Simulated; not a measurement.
# PtS-type AcS

Method: PBEsol, scalar-relativistic; no spin polarisation; PAW, 600 eV, Γ-centred 8×8×4 mesh, 0.05 eV Gaussian smearing; PAW files: the program's generated set soft_2.

```yaml
crystal:
  lattice:
    - [4.48311, 0.00000, 0.00000]
    - [0.00000, 4.48311, 0.00000]
    - [0.00000, 0.00000, 7.41594]
  atoms:
    - { symbol: Ac, position: [0.00000, 0.50000, 0.00000] }
    - { symbol: Ac, position: [0.50000, 0.00000, 0.50000] }
    - { symbol: S, position: [0.00000, 0.00000, 0.25000] }
    - { symbol: S, position: [0.00000, 0.00000, 0.75000] }
```

This is a trial structure made by placing the elements on a prototype's sites, so it needn't be the stable form.

The run above is the reference. The same cell was run again with other input settings; several of them aren't fit for production, so the rows show the settings' effect and aren't properties of the material.

```tsv
keys changed	outcome	ΔE (meV/atom)	P (GPa)	gap on the mesh (eV)	cell moment (μB)	largest force component (eV/Å)	SCF iterations	rough core-seconds	new warnings
none (reference)	converged	0.0	0.0	metal	–	0.000	–	–	–
basis.ecutrho_ratio: 5 → 6; hamiltonian.hubbard: {"sites": [{"species": "Ac", "l": "f", "u_eff": 3.0}], "double_counting": "fll"}	converged	–	1.3	metal	–	0.000	9	40	filled band counts differ across k points
scf.eigensolver.kind: "davidson"	converged	0.0	0.0	metal	–	0.000	10	27	–
```

ΔE is the energy with the smearing extrapolated to zero. It is left out where the change alters the Hamiltonian or the spin treatment. The varied runs start from atomic densities (corrected by the program's trained start where that serves), with the default search for lower states unless a row changes it.

Question: What happens with these changes: kpoints.mp_grid.shift: [0.5, 0.5, 0.5]; basis.ecutwfc: 600 → "200 eV"; scf.occupations.method: "gaussian" → "fermi_dirac"; scf.occupations.width: 0.05 → 0.1?

Answer: outcome converged, ΔE (meV/atom) 38043.7, P (GPa) -0.9, gap on the mesh (eV) metal, largest force component (eV/Å) 0.000, SCF iterations 8, rough core-seconds 3, new warnings cutoff below recommended.

Question: What happens with these changes: scf.occupations.width: 0.05 → 0.005?

Answer: outcome converged, ΔE (meV/atom) 0.2, P (GPa) -0.1, gap on the mesh (eV) metal, largest force component (eV/Å) 0.000, SCF iterations 8, rough core-seconds 23.

Changing scf.eigensolver.kind only steers the path to self-consistency, so the energy stays within 0.5 meV/atom.

1 further run (cut off, refused for memory, with changed atoms or starts, or in doubt) is left out.

Of the reference: Spin–orbit coupling, which matters for such heavy elements, is left out.
